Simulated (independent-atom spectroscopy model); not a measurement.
Calculated for a thin film: kinematic factor at the mean atomic weight, Rutherford cross section in the laboratory frame with L'Ecuyer screening, area = atoms × cross section. Energy loss, isotope splitting and nuclear resonances are left out, resolution is ideal, and atoms about as light as the ion give no peak. Conditions: 2 MeV ⁴He ions, scattering angle 165°.

Question: Which composition gives this spectrum?

```
energy (keV)  relative intensity
         732                 8.1
        1477                13.6
        1768                64.2
        1811               100.0
```

In this model the signal per atom, relative to the largest, is 0.0135 for the peak at 732, 0.136 for the peak at 1477, 0.642 for the peak at 1768, 1.00 for the peak at 1811.

A. Tb₂Cr₂TeO₈
B. Tb₂CrTe₂O₄
C. Tb₂Cr₃Te₂O₇
D. TbCrTeO₆

Answer: D. Assignments: 732 O, 1477 Cr, 1768 Te, 1811 Tb. Intensity over signal per atom gives O 8.1/0.0135 ≈ 600, Cr 13.6/0.136 ≈ 100, Te 64.2/0.642 ≈ 100, Tb 100.0/1.00 ≈ 100, in the ratio 6 : 1 : 1 : 1.
